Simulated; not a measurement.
A short materials screen. The current through a thin insulator falls as exp(−2kd), with k the slowest decay constant of states in the gap.

The reference row is sapphire. The Fermi level is put at mid-gap. Of the planes computed for each crystal, the one with the slowest decay is listed. Wanted: the thickness for 4 decades of attenuation, and how many decades a 2.0 nm film gains over the reference.

Methods, by column (unnamed code with an older set of its potentials): plane, in the conventional cell (hexagonal for sapphire), gap, decay constant k, slowest state: r²SCAN, complex band structure, on cells taken as filed or relaxed beforehand.

Cells under pressure at the level used (negative: too large): sapphire −7 GPa, Li2O −4 GPa. Spin–orbit coupling is left out unless named; no shift is given for Li2Se.

| crystal | plane, in the conventional cell | gap on the mesh (eV) | k at mid-gap (1/Å) | planes computed | slowest state |
|---|---|---|---|---|---|
| sapphire (α-Al2O3), reference | (100) | 6.76 | 0.394 | 1 | at Γ |
| Li2O (anti-fluorite) | (110) | 5.65 | 0.466 | 3 | at Γ |
| Li2Se (anti-fluorite) | (111) | 3.46 | 0.254 | 3 | at Γ |
| Li2S (anti-fluorite) | (111) | 3.87 | 0.305 | 3 | at Γ |

The figures follow from the printed values by these rules: decades per nm = 2k × 10 Å/ln 10 = 8.686 k; thickness = 4/(decades per nm); extra decades of a 2.0 nm film = 2.0 × (row − reference).

Task: Work out decades per nm, thickness and decades beyond the reference for Li2S.

Result: 
decades per nm: 8.686 × 0.305 = 2.649; thickness: 4/2.649 = 1.51 nm; decades beyond the reference: 2.0 × (2.649 − 3.422) = −1.5.

Task: Put the candidates in order of decades per nm, highest first.

Result: The same steps for every row:

```
crystal                        decades per nm  thickness (nm)  decades beyond the reference
-----------------------------  --------------  --------------  ----------------------------
sapphire (α-Al2O3), reference           3.422            1.17                           0.0
Li2O (anti-fluorite)                    4.048            0.99                           1.3
Li2Se (anti-fluorite)                   2.206            1.81                          −2.4
Li2S (anti-fluorite)                    2.649            1.51                          −1.5
```

In order of decades per nm, highest first: Li2O (4.048 ± 0.24), sapphire (3.422 ± 0.21), Li2S (2.649 ± 0.16), Li2Se (2.206 ± 0.13). The ± follows from allowances picked for this note (decay constant k 6 %), carried to first order and added in quadrature; ≈ joins neighbours closer than their two ± added in quadrature. 1 of the 3 others clearly beat the reference on this figure.

The gaps are the functional's own, as a rule smaller than measured ones, and k shrinks with them; planes not computed could decay more slowly; interface matching and symmetry filtering by the electrodes are not included. Where several phases of a formula are at hand, those over 0.1 eV/atom above the lowest were not drawn (by r²SCAN where it compared them, else by the largest value; a layered or molecular lowest phase counts only with a dispersion term); other phases could lie lower still. Crystals of Pb, Bi, Tl or Hg, those whose gap spin–orbit coupling moves by over 0.3 eV, and those of Te, I or Sb with no such test at hand were not drawn. The rows are a sample and no shortlist: familiar crystals first, some related and some not, whatever their agreement with measurement; tables with many equal figures were not kept. Limits of the draw: gap over 1 eV, no layered crystals, primitive or conventional cells alone; no unfamiliar magnets, and cubic perovskites only if shown or known to be stable. As a rule kept out of such tables: 4f compounds, open-shell compounds run without a Hubbard term, cells found unstable in the tests at hand, cells close to a higher symmetry, and runs set to a pressure or over 12 % in volume from the crystal's fullest run.
